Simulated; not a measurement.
Relaxation of a randomly generated symmetric cell of ZnCu (space group No. 139); 2 atoms in the cell, which starts as I4/mmm (No. 139), tI4; a = b = 2.748 Å, c = 7.116 Å, α = β = γ = 90.00°. These are PBE (plane waves to 420 eV, PAW, scalar-relativistic) values and carry that method's errors. Γ-centred k-mesh 16×16×16 on the run's cell (coarser than for final values), Fermi–Dirac smearing 0.05 eV. This is the first round of the run.

The optimiser's lines from the output (shortened; P is positive under compression):

```
relax step   1: F+E_penalty+E_count = -9938.92768573 eV  Δ(F+E_penalty+E_count) = +0.000e0 eV  max|allowed force component| = 1.841e-28 eV/Å  Δτ_max = 0.0000 Å  P = +104.713 GPa  Ω = 26.865 Å³  (7 SCF iters, dr2 threshold 1.00e-7 eV, accepted)
relax step   2: F+E_penalty+E_count = -9940.97961237 eV  Δ(F+E_penalty+E_count) = -2.052e0 eV  max|allowed force component| = 3.944e-31 eV/Å  Δτ_max = 0.0000 Å  P = +60.016 GPa  Ω = 29.497 Å³  (9 SCF iters, dr2 threshold 2.00e-7 eV, accepted)
relax step   3: F+E_penalty+E_count = -9942.19347556 eV  Δ(F+E_penalty+E_count) = -1.214e0 eV  max|allowed force component| = 5.916e-31 eV/Å  Δτ_max = 0.0000 Å  P = +31.591 GPa  Ω = 32.063 Å³  (8 SCF iters, dr2 threshold 2.00e-7 eV, accepted)
relax step   4: F+E_penalty+E_count = -9942.87150061 eV  Δ(F+E_penalty+E_count) = -6.780e-1 eV  max|allowed force component| = 6.311e-30 eV/Å  Δτ_max = 0.0000 Å  P = +12.507 GPa  Ω = 33.582 Å³  (8 SCF iters, dr2 threshold 2.00e-7 eV, accepted)
relax step   5: F+E_penalty+E_count = -9943.10447460 eV  Δ(F+E_penalty+E_count) = -2.330e-1 eV  max|allowed force component| = 3.380e-29 eV/Å  Δτ_max = 0.0000 Å  P = +2.824 GPa  Ω = 33.649 Å³  (8 SCF iters, dr2 threshold 2.00e-7 eV, accepted)
relax step   6: F+E_penalty+E_count = -9943.20468863 eV  Δ(F+E_penalty+E_count) = -1.002e-1 eV  max|allowed force component| = 3.159e-29 eV/Å  Δτ_max = 0.0000 Å  P = -0.835 GPa  Ω = 32.614 Å³  (8 SCF iters, dr2 threshold 2.00e-7 eV, accepted)
relax step   7: F+E_penalty+E_count = -9943.28089069 eV  Δ(F+E_penalty+E_count) = -7.620e-2 eV  max|allowed force component| = 4.930e-31 eV/Å  Δτ_max = 0.0000 Å  P = -0.267 GPa  Ω = 30.856 Å³  (8 SCF iters, dr2 threshold 2.00e-7 eV, accepted)
relax step   8: F+E_penalty+E_count = -9943.33698988 eV  Δ(F+E_penalty+E_count) = -5.610e-2 eV  max|allowed force component| = 7.149e-31 eV/Å  Δτ_max = 0.0000 Å  P = -0.683 GPa  Ω = 29.354 Å³  (8 SCF iters, dr2 threshold 2.00e-7 eV, accepted)
relax step   9: F+E_penalty+E_count = -9943.34400487 eV  Δ(F+E_penalty+E_count) = -7.015e-3 eV  max|allowed force component| = 1.714e-28 eV/Å  Δτ_max = 0.0000 Å  P = -0.078 GPa  Ω = 28.715 Å³  (8 SCF iters, dr2 threshold 2.00e-7 eV, accepted)
relax step  10: F+E_penalty+E_count = -9943.34402098 eV  Δ(F+E_penalty+E_count) = -1.611e-5 eV  max|allowed force component| = 1.282e-29 eV/Å  Δτ_max = 0.0000 Å  P = +0.035 GPa  Ω = 28.709 Å³  (6 SCF iters, dr2 threshold 4.62e-8 eV, accepted)
relax step  11: F+E_penalty+E_count = -9943.34401406 eV  Δ(F+E_penalty+E_count) = +6.917e-6 eV  max|allowed force component| = 1.144e-29 eV/Å  Δτ_max = 0.0000 Å  P = -0.002 GPa  Ω = 28.715 Å³  (4 SCF iters, dr2 threshold 5.44e-9 eV, accepted)
relax step  12: F+E_penalty+E_count = -9943.51472642 eV  Δ(F+E_penalty+E_count) = -1.707e-1 eV  max|allowed force component| = 3.057e-30 eV/Å  Δτ_max = 0.0000 Å  P = +8.421 GPa  Ω = 28.715 Å³  stress off target by 1.25e1 GPa  SCF on the basis re-selected at this cell (its energy is not comparable with the rows above)  (12 SCF iters)
relax step  13: F+E_penalty+E_count = -9943.59413302 eV  Δ(F+E_penalty+E_count) = -7.941e-2 eV  max|allowed force component| = 3.550e-30 eV/Å  Δτ_max = 0.0000 Å  P = +2.114 GPa  Ω = 30.263 Å³  (8 SCF iters, dr2 threshold 2.00e-7 eV, accepted)
relax step  14: F+E_penalty+E_count = -9943.61488906 eV  Δ(F+E_penalty+E_count) = -2.076e-2 eV  max|allowed force component| = 5.916e-31 eV/Å  Δτ_max = 0.0000 Å  P = +0.218 GPa  Ω = 30.723 Å³  (8 SCF iters, dr2 threshold 2.00e-7 eV, accepted)
relax step  15: F+E_penalty+E_count = -9943.61766654 eV  Δ(F+E_penalty+E_count) = -2.777e-3 eV  max|allowed force component| = 3.451e-31 eV/Å  Δτ_max = 0.0000 Å  P = +0.025 GPa  Ω = 30.743 Å³  (7 SCF iters, dr2 threshold 2.00e-7 eV, accepted)
relax step  16: F+E_penalty+E_count = -9943.61770843 eV  Δ(F+E_penalty+E_count) = -4.189e-5 eV  max|allowed force component| = 3.865e-29 eV/Å  Δτ_max = 0.0000 Å  P = -0.010 GPa  Ω = 30.759 Å³  (6 SCF iters, dr2 threshold 7.76e-8 eV, accepted)
relax step  17: F+E_penalty+E_count = -9943.61925979 eV  Δ(F+E_penalty+E_count) = -1.551e-3 eV  max|allowed force component| = 2.367e-30 eV/Å  Δτ_max = 0.0000 Å  P = -0.044 GPa  Ω = 30.759 Å³  stress off target by 6.60e-2 GPa  SCF on the basis re-selected at this cell (its energy is not comparable with the rows above)  (10 SCF iters)
relax step  18: F+E_penalty+E_count = -9943.61927885 eV  Δ(F+E_penalty+E_count) = -1.906e-5 eV  max|allowed force component| = 2.268e-30 eV/Å  Δτ_max = 0.0000 Å  P = +0.012 GPa  Ω = 30.736 Å³  (6 SCF iters, dr2 threshold 1.09e-8 eV, accepted)
relax step  19: F+E_penalty+E_count = -9943.61925690 eV  Δ(F+E_penalty+E_count) = +2.194e-5 eV  max|allowed force component| = 1.479e-30 eV/Å  Δτ_max = 0.0000 Å  P = +0.014 GPa  Ω = 30.736 Å³  stress off target by 1.44e-2 GPa  SCF on the basis re-selected at this cell (its energy is not comparable with the rows above)  (7 SCF iters)
```

From the first to the last row the energy changes by -2.35 eV/atom and the volume by +14.4 %. The last row is marked as not comparable with the walk above it, whose basis was carried along; it does compare with step 1, since both stand on a basis selected at the nominal cutoff for their own cell.

Energy and pressure jump between steps 11 and 12 at one geometry, where the plane-wave basis was selected anew. While the cell walks, the set of plane waves is carried along, so its effective cutoff drifts with the strain; re-selecting it at 420 eV moved the energy by -0.085 eV/atom and the pressure by 8.4 GPa. Only step 1 and rows on a re-selected basis compare with each other.

Later rounds, restarted from the end of this one on a renewed k-mesh, logged 4 more steps and released under 0.01 eV/atom more. The final structure after all rounds: Fm-3m (No. 225), cF8, rock salt type; a = b = c = 4.9724 Å, α = β = γ = 90.00°. Between re-selections the logged energies stand on a plane-wave basis carried along with the cell. No spin polarisation in the result.

The run could not lose the symmetry of its start, so the end can be a saddle point.

All atoms sit on sites fixed by symmetry, so only the cell could relax.

The relaxed structure here is a generated cell of ZnCu: the first start was made by a random draw of sites in a space group, and the end was not matched to a known phase here, so it may be hypothetical. Known forms of ZnCu include space group No. 221.
